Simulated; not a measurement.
The relaxed structure here is a generated cell of Cd: the first start was made by a random draw of sites in a space group, and the end was not matched to a known phase here, so it may be hypothetical. Known forms of Cd include space group No. 194.

The end point of a relaxation of Cd. The numbers are results of PBEsol (plane waves to 420 eV, PAW, scalar-relativistic), not measurements.

```xyz
1
Lattice="-1.4466 1.8267 2.0170 1.4466 -1.8267 2.0170 1.4466 1.8267 -2.0170" Properties=species:S:1:pos:R:3 pbc="T T T"
Cd     0.0000     0.0000     2.0170
```

Task: Find the space group and the Wyckoff positions (tolerance 0.01 Å).

Result: Space group Immm (No. 71); a = 2.8931 Å, b = 3.6535 Å, c = 4.0339 Å, α = 90.00°, β = 90.00°, γ = 90.00°

| atom | site | symmetry | x | y | z |
|---|---|---|---|---|---|
| Cd | 2c | mmm | 0.0000 | 0.0000 | 0.5000 |

Task: Give the shortest distances between elements (the closest pairs, up to four, under 3.6 Å).

Result: Cd–Cd 2.89 Å.

| Quantity | Value |
|---|---|
| Volume per atom | 21.32 Å³ |
| Density | 8.76 g/cm³ |
| Band gap | zero (metallic) |
| Density of states at the Fermi level | about 0.25 states/eV/atom (0.05 eV Fermi–Dirac broadening, 20×20×20 k-mesh) |

No spin polarisation in the result.

The run could not lose the symmetry of its start: the end is stationary, and may be a saddle point rather than a minimum.
